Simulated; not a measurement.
The relaxed structure here is a generated cell of ZnSiP2: the first start was made by placing the elements on the sites of a structure type, and the end was not matched to a known phase here, so it may be hypothetical.

One stationary structure of ZnSiP$_{2}$. Space group C2/m (No. 12). Calculation: PBEsol (plane waves to 420 eV, PAW, scalar-relativistic).

```cif
data_P8Si4Zn4
_chemical_formula_sum 'Zn4 P8 Si4'
_space_group_name_H-M_alt 'P 1'
_space_group_IT_number 1
_cell_length_a 3.58178
_cell_length_b 3.58178
_cell_length_c 24.00336
_cell_angle_alpha 92.474
_cell_angle_beta 92.474
_cell_angle_gamma 56.006
loop_
_space_group_symop_operation_xyz
  'x, y, z'
loop_
_atom_site_label
_atom_site_type_symbol
_atom_site_fract_x
_atom_site_fract_y
_atom_site_fract_z
_atom_site_occupancy
Zn1 Zn 0.65811 0.65811 0.61763 1
Zn2 Zn 0.84027 0.84027 0.13009 1
Zn3 Zn 0.34189 0.34189 0.38237 1
Zn4 Zn 0.15973 0.15973 0.86991 1
P1 P 0.83586 0.83586 0.30492 1
P2 P 0.44579 0.44579 0.81225 1
P3 P 0.34302 0.34302 0.55595 1
P4 P 0.31497 0.31497 0.05496 1
P5 P 0.16414 0.16414 0.69508 1
P6 P 0.55421 0.55421 0.18775 1
P7 P 0.65698 0.65698 0.44405 1
P8 P 0.68503 0.68503 0.94504 1
Si1 Si 0.13720 0.13720 0.25446 1
Si2 Si 0.86280 0.86280 0.74554 1
Si3 Si 0.00000 0.00000 0.50000 1
Si4 Si 0.00000 0.00000 0.00000 1
```

```json
{
  "volume_per_atom": "15.94 Å³",
  "band_gap": "zero (metallic)",
  "Density of states at the Fermi level": "about 0.35 states/eV/atom (0.05 eV Fermi–Dirac broadening, 16×16×2 k-mesh)",
  "shortest_distances": "P–Si 2.31 Å; P–Zn 2.33 Å; P–P 3.20 Å; Si–Zn 3.27 Å",
  "k-mesh": "16×16×2"
}
```

Band energies at high-symmetry points (eV from the Fermi level; labels of this space group; no spin-orbit coupling), from −5 eV up to 3.9 eV:

```json
[
 {"point": "Γ", "energies": "-4.29 -2.29 -2.10 -1.72 -1.60 -1.56 -0.96 -0.76 -0.71 -0.71 -0.51 -0.36 -0.22 -0.17 0.05 0.16 0.31 0.37 0.58 0.62 1.94 2.09 2.18 2.40 2.40 2.75 2.89 3.33 3.33 3.70 3.82"},
 {"point": "C", "energies": "-4.74 -4.47 -4.17 -3.95 -3.32 -3.17 -2.60 -2.03 -2.03 -1.82 -1.44 -1.43 -0.10 0.01 0.32 1.35 1.46 2.21 2.59 3.31 3.39 3.69"},
 {"point": "C2", "energies": "-4.74 -4.47 -4.17 -3.95 -3.32 -3.17 -2.60 -2.03 -2.03 -1.82 -1.44 -1.43 -0.10 0.01 0.32 1.35 1.46 2.21 2.59 3.31 3.39 3.69"},
 {"point": "Y2", "energies": "-4.72 -4.18 -3.69 -3.62 -3.16 -2.68 -2.65 -2.50 -2.48 -2.47 -2.24 -1.60 -0.70 -0.67 -0.26 -0.10 -0.07 0.38 0.48 0.80 1.56 2.04 2.27 2.91 3.15 3.43 3.47 3.72 3.80"},
 {"point": "M2", "energies": "-4.48 -4.38 -3.76 -3.62 -3.01 -2.83 -2.65 -2.60 -2.34 -2.31 -2.29 -1.70 -0.71 -0.55 -0.54 0.10 0.11 0.34 0.42 0.69 1.57 2.13 2.25 2.94 3.06 3.41 3.49 3.60"},
 {"point": "D", "energies": "-4.91 -4.70 -4.57 -4.21 -4.02 -3.16 -2.96 -2.74 -2.50 -1.78 -1.74 -1.53 -1.24 -0.22 0.01 0.59 0.66 2.21 2.23 2.61 2.84 3.12"},
 {"point": "D2", "energies": "-4.91 -4.70 -4.57 -4.21 -4.02 -3.16 -2.96 -2.74 -2.50 -1.78 -1.74 -1.53 -1.24 -0.22 0.01 0.59 0.66 2.21 2.23 2.61 2.84 3.12"},
 {"point": "A", "energies": "-3.41 -3.39 -1.72 -1.60 -1.59 -1.27 -1.02 -0.75 -0.71 -0.71 -0.66 -0.50 -0.22 -0.16 0.03 0.23 0.24 0.38 0.58 0.62 2.04 2.15 2.18 2.28 2.42 2.74 2.90 3.33 3.34 3.70 3.81"}
]
```

No spin polarisation in the result.

The run could not lose the symmetry of its start, so the end can be a saddle point.

It was reached from a disturbed copy of a P6₃/mmc (No. 194) cell, against which it lies -0.05 eV/atom.
